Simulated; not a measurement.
Li₂Se:
```
CELL_PARAMETERS angstrom
      0.00000     3.00311     3.00311
      3.00311     0.00000     3.00311
      3.00311     3.00311     0.00000
ATOMIC_POSITIONS crystal
  Li 0.25000 0.25000 0.25000
  Li 0.75000 0.75000 0.75000
  Se 0.00000 0.00000 0.00000
```

Relaxed with PBE.

Problem. Decompose the optical modes at the zone centre into irreducible representations, and say which are infrared and Raman allowed.

Solution. Point group m-3m: Γ_opt = T1u + T2g. Infrared: T1u. Raman: T2g.

Problem. Assign frequencies (DFPT, DFT-PBE with PAW potentials; without the LO–TO term).

Solution. T1u 271, T2g 338 cm⁻¹.

Space group Fm-3m (anti-fluorite). Symmetry was held in the PBE relaxation; phonons on a q-mesh show no instability.

Potentials: the later of the program's two PAW sets.
